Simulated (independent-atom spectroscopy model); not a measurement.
## Angle-resolved photoemission from 4.9 nm Hf on Si

Model calculation of the angle-resolved photoelectron peak ratio of a uniform film on a substrate, with effective attenuation lengths from TPP-2M inelastic mean free paths (nominal band gaps) corrected for elastic scattering by the single-scattering albedo, Dirac-Hartree-Slater cross sections, magic-angle geometry in the dipole approximation. Angles are from the surface normal. Film Hf (13.27 g/cm³) on Si (2.33 g/cm³), photon energy 1253.6 eV, peaks Hf 4d5/2 (film) and Si 2s (substrate).

Attenuation lengths: 1.54 nm for the film peak in the film, 1.61 nm for the substrate peak in the film and 2.33 nm in the substrate.

The ratio is R = R∞·[1 − exp(−d/(L_f cos θ))]/exp(−d/(L_s cos θ)), with L_f and L_s the first two lengths and R∞ = 5.129 the ratio of the bulk signals, which holds the third.

| emission angle (°) | film/substrate ratio |
| --- | --- |
| 0 | 103 |
| 10 | 108 |
| 20 | 126 |
| 30 | 167 |
| 40 | 267 |
